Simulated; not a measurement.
# NbZn3: stiffness from a series of strains

```xyz
4
Lattice="3.9340 0.0000 0.0000 0.0000 3.9340 0.0000 0.0000 0.0000 3.9340" Properties=species:S:1:pos:R:3 pbc="T T T"
Nb    0.0000    0.0000    0.0000
Zn    0.0000    1.9670    1.9670
Zn    1.9670    0.0000    1.9670
Zn    1.9670    1.9670    0.0000
```

Atom numbers follow the list: Nb1, Zn2, Zn3, Zn4.

Conventional cell: a = 3.934 Å, b = 3.934 Å, c = 3.934 Å, α = 90.00°, β = 90.00°, γ = 90.00°. Around Nb (atom 1) lie 12 Zn at 2.78 Å. Around Zn (atom 2) lie 4 Nb at 2.78 Å and 8 Zn at 2.78 Å.

The cell comes from COD entry 2310977, which wasn't checked; take it as a given geometry.

Spin polarisation is left out, and whether a magnetic state lies lower isn't shown here.

Level of theory: DFT, PBEsol, all-electron LAPW, scalar-relativistic.

Settings: a Γ-centred 10×10×10 k mesh, Fermi–Dirac smearing of 0.05 eV, basis error target 1 meV/atom, no spin polarisation.

The strain is applied along the Cartesian axes of the cell as listed (the other components stay zero). Fractional coordinates are held (clamped ions).

σ is the change of stress from the unstrained cell, whose pressure is -5.44 GPa (positive in compression); in σ tension is positive, so slopes are stress–strain coefficients at that pressure. In a metal the k mesh adds noise.

Only quantities that a quadratic follows smoothly over the whole series are listed; rougher ones are left out.

```csv
εzz,σzz (GPa),σxx (GPa)
-0.0200,-4.01,-1.65
0.0000,0.00,0.00
0.0100,1.82,0.74
0.0200,3.53,1.42
```

(1) Fit the series and read off the stiffness at zero strain.

(2) One run, at εzz = -0.0100, is withheld. Predict its row.

Answers

(1) Least-squares fits y = p0 + p1 x + p2 x² to the rows give σzz (GPa): p1 = 188, p2 = -600; σxx (GPa): p1 = 76.8, p2 = -290. So C11 = 188 GPa and C12 = 77 GPa, which gives B = (C11 + 2 C12)/3 = 114 GPa.

(2) The fits give -1.95, -0.80; the run gave -1.95, -0.79.

Run times: 5 timed runs behind this (inputs of 4 atoms) needed 1.7 to 2.3 min of wall time each (median 2.1 min), on one thread of Arm Neoverse V1 or Arm Neoverse V2. Launch command: `dft run input.yaml --threads 1 --pin off --max-ram 4096MiB --backend cpu --events-out ev --progress --plain --runs-dir out`. The hosts were shared, and the program was a development build.
